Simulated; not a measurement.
# Property card for BaGaSiH

BaGaSiH:
```yaml
crystal:
  lattice:
    - [4.21031, 0.00000, 0.00000]
    - [-2.10515, 3.64623, 0.00000]
    - [0.00000, 0.00000, 5.03273]
  atoms:
    - { symbol: Ba, position: [0.00000, 0.00000, 0.99879] }
    - { symbol: Ga, position: [0.66667, 0.33333, 0.53741] }
    - { symbol: Si, position: [0.33333, 0.66667, 0.45700] }
    - { symbol: H, position: [0.66667, 0.33333, 0.88050] }
```

Space group P3m1 (No. 156); conventional cell a = 4.210 Å, b = 4.210 Å, c = 5.033 Å, α = 90.00°, β = 90.00°, γ = 120.00°.

Method: DFT-LDA with PAW potentials. The cell and atoms are relaxed at this level. Other levels are named where they apply.

Cell and energy:

| Quantity | Value |
|---|---|
| Volume per atom | 19.32 Å³ |
| Density | 5.08 g/cm³ |
| Formation energy from the elements (no fitted shifts) | -0.52 eV/atom |

Electronic structure:

| Item | Result |
|---|---|
| Band gap | 0.41 eV (indirect) |
| Valence-band maximum | on the H–A line, 95 % of the way from H |
| Conduction-band minimum | off the standard path, at k = (0.000, 0.461, -0.125) in fractions of the reciprocal vectors |
| Smallest direct gap on the standard path | 0.94 eV |
| Electron effective mass | 0.14, 0.36, 1.1 mₑ (principal values) |
| Hole effective mass | 0.23, 0.56, 4.4 mₑ (principal values) |

Mechanics:

| Item | Result |
|---|---|
| Bulk modulus (Birch–Murnaghan fit) | 53.9 GPa |
| Pressure derivative B′ | 4.0 |
| Elastic constants (relaxed ions, GPa) | C11 = 144, C12 = 27.9, C13 = 31.4, C14 = -20.3, C33 = 70.2, C44 = 49.0 |
| Mechanical stability | stable (all eigenvalues of C positive) |
| Hill bulk and shear moduli | 57.0 and 44.7 GPa |
| Young's modulus | 106 GPa |
| Poisson's ratio | 0.19 |
| Debye temperature from the elastic constants | 363 K |
| Piezoelectric stress constants (proper, relaxed ions, C/m²) | e15 = e24 = -0.24, e16 = e21 = 0.17, e22 = -0.17, e31 = e32 = 0.48, e33 = 0.15 |

Dielectric response:

| Item | Result |
|---|---|
| Electronic dielectric constant ε∞ (DFPT) | 18.9 (xx = yy), 14.7 (zz) |
| Static dielectric constant ε0 (ions relaxed, cell fixed) | 22.4 (xx = yy), 21.5 (zz) |
| Born charges (a third of the trace) | Ba +1.93, Ga +1.84, Si -2.28, H -1.48 e |

Phonons:

| Property | Result |
|---|---|
| Highest zone-centre frequency (without LO–TO term) | 1165 cm⁻¹ |
| Zone-centre stability | no imaginary mode at Γ |
| Dynamical stability on the path | stable (no imaginary branch) |
| Zero-point energy | 70.2 meV/atom |
| Vibrational entropy at 300 K | 26.7 J/(K·mol of atoms) |

The first step of the workflow began from a Materials Project structure, measured or hypothetical; the Crystallography Open Database files this formula in space group No. 156, but the cells were not matched. Whether it is the stable phase at ambient conditions was not checked. Symmetry was held in the LDA relaxation. Signs of piezoelectric constants follow the polarity of the cell as given. The references are the lowest solids computed at this level, not always the standard phases (solids in place of the gases). Spin–orbit coupling is left out wherever it is not named.

Potentials: the later of the program's two PAW sets.
